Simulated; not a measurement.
Consider the following.

Si2H2O3:
```cif
data_H8O12Si8
_chemical_formula_sum 'Si8 H8 O12'
_space_group_name_H-M_alt 'P 1'
_space_group_IT_number 1
_cell_length_a 7.15101
_cell_length_b 7.15101
_cell_length_c 7.15101
_cell_angle_alpha 77.294
_cell_angle_beta 77.294
_cell_angle_gamma 77.294
loop_
_space_group_symop_operation_xyz
  'x, y, z'
loop_
_atom_site_label
_atom_site_type_symbol
_atom_site_fract_x
_atom_site_fract_y
_atom_site_fract_z
_atom_site_occupancy
Si1 Si 0.77220 0.67244 0.23707 1
Si2 Si 0.22780 0.32756 0.76293 1
Si3 Si 0.23707 0.77220 0.67244 1
Si4 Si 0.76293 0.22780 0.32756 1
Si5 Si 0.67244 0.23707 0.77220 1
Si6 Si 0.32756 0.76293 0.22780 1
Si7 Si 0.68186 0.68186 0.68186 1
Si8 Si 0.31814 0.31814 0.31814 1
H1 H 0.91809 0.76666 0.09409 1
H2 H 0.08191 0.23334 0.90591 1
H3 H 0.09409 0.91809 0.76666 1
H4 H 0.90591 0.08191 0.23334 1
H5 H 0.76666 0.09409 0.91809 1
H6 H 0.23334 0.90591 0.08191 1
H7 H 0.77978 0.77978 0.77978 1
H8 H 0.22022 0.22022 0.22022 1
O1 O 0.27198 0.55168 0.24016 1
O2 O 0.72802 0.44832 0.75984 1
O3 O 0.24016 0.27198 0.55168 1
O4 O 0.75984 0.72802 0.44832 1
O5 O 0.55168 0.24016 0.27198 1
O6 O 0.44832 0.75984 0.72802 1
O7 O 0.25270 0.83079 0.43797 1
O8 O 0.74730 0.16921 0.56203 1
O9 O 0.43797 0.25270 0.83079 1
O10 O 0.56203 0.74730 0.16921 1
O11 O 0.83079 0.43797 0.25270 1
O12 O 0.16921 0.56203 0.74730 1
```

This is the r²SCAN+D4-relaxed structure.

Q: All from r²SCAN+D4 (plane waves, PAW), unless another level is named. Estimate the Bader charges.

A: Si +3.23, H -0.70 to -0.69, O -1.69 e.

Space group R-3. The first step of the workflow began from a Materials Project structure, measured or hypothetical; the Crystallography Open Database files this formula in space group No. 148, but the cells were not matched. Whether it is the stable phase at ambient conditions was not checked. Symmetry was held in the r²SCAN+D4 relaxation; its stability against distortions is not shown here.

Potentials: the later of the program's two PAW sets.
